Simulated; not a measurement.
Yb:
Space group Fm-3m (No. 225); a = b = c = 5.177 Å, α = β = γ = 90.00°

```json
[
 {"atom": "Yb", "site": "4a", "symmetry": "m-3m", "x": "0.0000", "y": "0.0000", "z": "0.0000"}
]
```
(The calculation used a cell of 1 atom; values per cell refer to that cell.)

Relaxed with DFT-r²SCAN+D4 with PAW potentials. Indices refer to the conventional cell of Fm-3m, a = b = c = 5.1771 Å, α = β = γ = 90.00°.

**Question.** Simulate the powder diffraction pattern (Cu Kα1, λ = 1.54056 Å; lines above 1 %) up to 2θ = 90°.

**Answer.** Simulated powder pattern, Cu Kα1, λ = 1.54056 Å (kinematic, ideal powder, no thermal factors, no anomalous dispersion; the 30 strongest lines at most, above 1 %, up to 2θ = 90°):

```tsv
2θ (°)	d (Å)	I/Imax (%)	hkl
29.87	2.989	100	(111)
34.62	2.589	51	(200)
49.77	1.830	38	(220)
59.14	1.561	45	(311)
62.05	1.495	13	(222)
73.05	1.294	6.1	(400)
80.86	1.188	19	(331)
83.42	1.158	17	(420)
```

The cell was relaxed with r²SCAN+D4 under the symmetry of its start. The workflow began spin-polarised and lost its moments. This fits the nearly full 4f shell of ytterbium metal. The volume lies over 15 % below that of the usual cell of this phase: another minimum, or an error of the functional. The 4f shell is in the valence. No Hubbard U is applied. The pairwise dispersion correction was not fitted to metals. Spin–orbit coupling is left out wherever it is not named.

Potentials: the later of the program's two PAW sets.
